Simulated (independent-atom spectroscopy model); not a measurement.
## TbFe₂Si₂: neutron scattering length density

Material: TbFe₂Si₂, density 7.357 g/cm³ (from a DFT-relaxed cell). Computed from tabulated neutron scattering lengths and cross sections; absorption goes as the wavelength, and magnetic scattering is left out.

Wavelength 4 Å.

* Scattering length density: 4.68 × 10⁻⁶ Å⁻²
* Critical q: 0.0153 Å⁻¹
* Absorption coefficient: 0.870 cm⁻¹
* Incoherent coefficient: 0.0110 cm⁻¹
* N × coherent cross section (no crystal structure): 0.456 cm⁻¹
* 1/e length, absorption and incoherent: 11.3 mm
* X-ray scattering length density at Cu Kα (rₑNΣf₁, Henke): 51.2 × 10⁻⁶ Å⁻²
